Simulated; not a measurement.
Si in space group R-3m (No. 166; Si on 6c, Si on 6c, Si on 6c) under volume change, r²SCAN (plane waves, PAW), shape and atoms relaxed at each volume.

| V (Å³/atom) | E − E(relaxed) (meV/atom) | P (GPa) | gap on the k-mesh (eV) |
|---|---|---|---|
| 18.345 | 58.0 | 11.11 | 0.49 |
| 18.950 | [?] | [?] | [?] |
| 19.554 | 5.8 | 3.14 | 0.63 |
| 20.159 | 0.0 | 0.00 | 0.69 |
| 20.764 | 5.2 | -2.69 | 0.75 |
| 21.369 | 19.8 | -4.99 | 0.80 |
| 21.974 | [?] | [?] | [?] |

Problem. Complete the blanks.

Solution. 
- 21.974, E − E(relaxed) (meV/atom): 42.4
- 21.974, P (GPa): -6.95
- 21.974, gap on the k-mesh (eV): 0.83
- 18.950, E − E(relaxed) (meV/atom): 24.4
- 18.950, P (GPa): 6.82
- 18.950, gap on the k-mesh (eV): 0.56

Problem. What does a third-order Birch–Murnaghan fit give for V₀, B₀ and B′?

Solution. V₀ = 20.16 Å³/atom, B₀ = 96.6 GPa, B′ = 4.2.

Problem. How does the gap respond to pressure near equilibrium?

Solution. dE_g/d ln V ≈ 1.9 eV, so dE_g/dP = −(dE_g/d ln V)/B₀ ≈ -20 meV/GPa (for the gap sampled on this mesh).

The start of the workflow was typed in or built on a structure type; neither database checked (COD, Materials Project) lists it. It is not the phase usual at ambient conditions (space group No. 227). The r²SCAN relaxation kept the symmetry of its start; its stability against distortions is not shown here.

Potentials: the later of the program's two PAW sets.
